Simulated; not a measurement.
hypothetical YbSi2 (fluorite)

```cif
data_Si8Yb4
_chemical_formula_sum 'Yb4 Si8'
_space_group_name_H-M_alt 'Fm-3m'
_space_group_IT_number 225
_space_group_name_Hall '-F 4 2 3'
_cell_length_a 6.43148
_cell_length_b 6.43148
_cell_length_c 6.43148
_cell_angle_alpha 90.000
_cell_angle_beta 90.000
_cell_angle_gamma 90.000
loop_
_atom_site_label
_atom_site_type_symbol
_atom_site_symmetry_multiplicity
_atom_site_Wyckoff_symbol
_atom_site_fract_x
_atom_site_fract_y
_atom_site_fract_z
_atom_site_occupancy
Yb1 Yb 4 a 0.00000 0.00000 0.00000 1
Si1 Si 8 c 0.25000 0.25000 0.25000 1
```
(The calculation used a cell of 3 atoms; values per cell refer to that cell.)

E(V) scan at fixed shape, V₀ the volume above. Symmetry pins the atoms to their sites.

All values below come from r2SCAN (plane waves to 500 eV, PAW, scalar-relativistic). k mesh 13×13×13 (Γ-centred), Fermi-Dirac smearing 0.05 eV. Energies are smeared free energies. YbSi2 is run without spin polarisation. YbSi2 was placed on the fluorite prototype; in this space group it isn't among the measured cells at hand, so it is a hypothetical phase, unless it forms under other conditions. YbSi2 was relaxed with its symmetry unable to fall. The f-shell state is unchecked: a lower one may exist. ΔE is measured from the relaxed starting cell. The last digit holds for this mesh only.

```csv
V (Å³/atom),ΔE (meV/atom)
18.622,125.8
19.509,65.9
20.396,27.3
21.283,6.4
22.169,0.0
23.056,5.6
23.943,20.9
24.830,44.3
25.716,74.2
```

### Question
What is the fitted pressure derivative B₀′?

### Answer
3.9.

### Question
What bulk modulus B₀ follows from a third-order Birch-Murnaghan fit?

### Answer
53.5 GPa. Check by three points about V = 22.169 Å³/atom, step 1.774: d²E/dV² ≈ (27 − 2·0 + 21) meV / 1.774² = 0.0153 eV/Å⁶, and V·d²E/dV² × 160.2 = 54.2 GPa.

(A scan under strain: stresses follow from slopes of the energy per volume, elastic moduli from its curvatures.)
